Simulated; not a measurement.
Here is the system:

TiPbO3:
```xyz
5
Lattice="3.8839 0.0000 0.0000 0.0000 3.8839 0.0000 0.0000 0.0000 3.8839" Properties=species:S:1:pos:R:3 pbc="T T T"
Pb     0.0000     0.0000     0.0000
Ti     1.9420     1.9420     1.9420
O      0.0000     1.9420     1.9420
O      1.9420     1.9420     0.0000
O      1.9420     0.0000     1.9420
```

This is the LDA-relaxed structure.

### Question
All from plane-wave PAW LDA, unless another level is named. Estimate the electron effective mass, band 3 of 3 at the edge.

### Answer
0.42 along [100], 0.42 along [110], 0.61 along [111] (mₑ).

### Question
And the electron effective mass, band 1 of 3 at the edge?

### Answer
0.92 along [110], 0.69 along [111] (mₑ).

### Question
Predict the formation energy from the elements (no fitted shifts).

### Answer
-2.43 eV/atom.

### Question
And the valence-band maximum?

### Answer
at X.

### Question
Give the conduction-band minimum.

### Answer
at Γ.

Space group Pm-3m (cubic perovskite). This is a known high-temperature phase of the composition, computed here at zero pressure and temperature. Symmetry was held in the LDA relaxation. At this level the phase is dynamically unstable (imaginary phonons). The run is not spin-polarised. The references are the lowest solids computed at this level, not always the standard phases (solids in place of the gases). Spin–orbit coupling is left out wherever it is not named.

Potentials: the later of the program's two PAW sets.

Edges and masses are those of Kohn–Sham bands, whose gap is no quasiparticle gap.
